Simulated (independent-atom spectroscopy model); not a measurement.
# ScGeRh: ion backscattering

Material: ScGeRh, density 7.314 g/cm³ (from a DFT-relaxed cell). Calculated for a thin film: kinematic factor at the mean atomic weight, Rutherford cross section in the laboratory frame with L'Ecuyer screening, area = atoms × cross section. Energy loss, isotope splitting and nuclear resonances are left out, resolution is ideal, and atoms about as light as the ion give no peak.

Input settings:

```yaml
task: "rbs"
elements: ["Sc", "Ge", "Rh"]
counts: [1, 1, 1]
density: 7.314   # g/cm^3
ion: "Li"
ion_energy: 2.0   # MeV
scattering_angle: 160   # deg
```

Conditions: 2 MeV ⁷Li ions, scattering angle 160°.

```
energy (keV)  assignment  relative intensity  kinematic factor  cross section (b/sr)
        1086          Sc                21.1            0.5430                  1.30
        1373          Ge                50.3            0.6866                  3.09
        1535          Rh               100.0            0.7673                  6.14
```
